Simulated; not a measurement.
**LaScF: balancing the decomposition**

Method: DFT PBE, scalar-relativistic, plane waves, PAW. All cells share a 420 eV cutoff and Γ-centred k meshes spaced at most about 0.3 Å⁻¹ (about 0.25 or finer for metals, 2π included). No spin polarisation.

Energies over the elements count from the elements' standard structures at the same level (F₂ as a molecule), with no fitted energy shifts.

These are static total energies at zero pressure. In LaScF P-6m2 an odd number of electrons in the primitive cell allows no gap without spin; a larger cell or a magnetic state could open one. A magnetic state wasn't ruled out in cells without spin, among them LaScF P-6m2.

A trial structure of LaScF (reached from: GdCuSi type (P-6m2); relaxed: space group P-6m2 (No. 187), a = 3.650 Å, c = 6.504 Å) has a formation energy of -1.331 eV/atom. At its composition the lowest mixture among the elements and 3 reference phases computed alike (others may be missing) consists of these:

```csv
phase,source,ΔE_f (eV/atom)
La (solid),element,0.000
Sc (solid),element,0.000
LaF3 (P-3c1),Materials Project,-4.139
```

Problem. Write the balanced decomposition and find its energy per atom, per formula unit and per mole of formula units.

Solution. Balancing La, Sc and F gives 3 LaScF → 2 La + 3 Sc + LaF3. The left side holds 9 atoms, and the products take 2/9 (La), 3/9 (Sc) and 4/9 (LaF3) of them. The mixture therefore lies at 2/9 × (0.000) + 3/9 × (0.000) + 4/9 × (-4.139) = -1.840 eV/atom. The reaction energy is -1.840 − (-1.331) = -0.509 eV/atom. Times 3 atoms that is -1.527 eV per LaScF, and times 96.485 it is -147 kJ per mole of LaScF. Decomposition is downhill, so the trial structure is unstable against this mixture.
